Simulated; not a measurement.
Given:

HgI2:
```cif
data_Hg2I4
_chemical_formula_sum 'Hg2 I4'
_space_group_name_H-M_alt 'P 1'
_space_group_IT_number 1
_cell_length_a 4.51276
_cell_length_b 4.51276
_cell_length_c 14.03198
_cell_angle_alpha 90.000
_cell_angle_beta 90.000
_cell_angle_gamma 90.000
loop_
_space_group_symop_operation_xyz
  'x, y, z'
loop_
_atom_site_label
_atom_site_type_symbol
_atom_site_fract_x
_atom_site_fract_y
_atom_site_fract_z
_atom_site_occupancy
Hg1 Hg 0.50000 0.50000 0.00000 1
Hg2 Hg 0.00000 0.00000 0.50000 1
I1 I 0.50000 0.00000 0.12563 1
I2 I 0.50000 0.00000 0.62563 1
I3 I 0.00000 0.50000 0.37437 1
I4 I 0.00000 0.50000 0.87437 1
```

This is the PBE-relaxed structure.

Task: All from the unnamed program at the PBE level (PAW), unless another level is named. Estimate the band gap.

Result: 1.36 eV (direct).

Task: Next, the weight of the valence-edge state by species (Voronoi cells)?

Result: I 92 %, Hg 8 %.

Task: What about the valence-band maximum?

Result: at Γ.

Task: Give the weight of the conduction-edge state by species (Voronoi cells).

Result: I 61 %, Hg 39 %.

Space group P4_2/nmc. The workflow started from an entry of the Crystallography Open Database (COD), which files this formula under 4 space groups. Whether it is the stable phase at ambient conditions was not checked. The cell was relaxed with PBE under the symmetry of its start; its stability against distortions is not shown here. The volume lies over 15 % above that of the usual cell of this phase: another minimum, or an error of the functional. A crystal of weakly bound layers computed without a dispersion correction: the cell and the soft elastic constants depend strongly on that. Spin–orbit coupling is left out wherever it is not named.

Potentials: the later of the program's two PAW sets.
